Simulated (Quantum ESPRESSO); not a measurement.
Field gradients of KNaCl₂ from PBE PAW (JTH datasets; density from pw.x of a modified build of Quantum ESPRESSO, gradients reconstructed from it by a script), 30 Ha, k-mesh 6×6×6 through Γ:

```yaml
crystal:
  lattice:
    - [2.08632, 1.20454, 6.94949]
    - [-2.08632, 1.20454, 6.94949]
    - [0.00000, -2.40907, 6.94949]
  atoms:
    - { symbol: K, position: [0.50000, 0.50000, 0.50000] }
    - { symbol: Na, position: [0.00000, 0.00000, 0.00000] }
    - { symbol: Cl, position: [0.74047, 0.74047, 0.74047] }
    - { symbol: Cl, position: [0.25953, 0.25953, 0.25953] }
```
The geometry is a computed Materials Project entry, not a measured one. It is KNaCl2 in R-3m; whether this form has been observed was not checked. Stability against distortions was not tested.

Vzz is the sum of three terms, each taken along its main axis: the smooth valence density, the ions (nucleus and frozen core) with the augmentation charges of all other spheres, and the all-electron minus smooth density in the atom's own sphere. The split hangs on the datasets.  Cores are frozen. Against all-electron runs on small test molecules, this scheme's |Vzz| missed by +10 % on K. Na had no test against all-electron runs.

```csv
site,smooth valence density,ions and other spheres,own sphere,Vzz (a.u.)
K (atom 1),-0.023,0.015,___,___
Na (atom 2),0.023,-0.020,___,___
```

### Question
What belongs in the gaps?

### Answer

- K (atom 1), own sphere: -0.105
- K (atom 1), Vzz (a.u.): -0.113
- Na (atom 2), own sphere: 0.024
- Na (atom 2), Vzz (a.u.): 0.027
